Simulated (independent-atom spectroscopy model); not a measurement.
## Angle-resolved photoemission from 0.42 nm CuO on SiO₂

Simulated: angle-resolved photoelectron peak ratio of a uniform film on a substrate, with effective attenuation lengths from TPP-2M inelastic mean free paths (nominal band gaps) corrected for elastic scattering by the single-scattering albedo, Dirac-Hartree-Slater cross sections, magic-angle geometry in the dipole approximation. Angles are from the surface normal. Film CuO (5.62 g/cm³) on SiO₂ (2.2 g/cm³), photon energy 5414.7 eV, peaks Cu 2s (film) and Si 1s (substrate).

Attenuation lengths: 5.76 nm for the film peak in the film, 4.88 nm for the substrate peak in the film and 8.08 nm in the substrate.

The ratio is R = R∞·[1 − exp(−d/(L_f cos θ))]/exp(−d/(L_s cos θ)), with L_f and L_s the first two lengths and R∞ = 1.002 the ratio of the bulk signals, which holds the third.

```tsv
emission angle (°)	film/substrate ratio
0	0.0768
10	0.0781
20	0.0820
30	0.0894
40	0.102
45	0.111
50	0.123
55	0.139
```
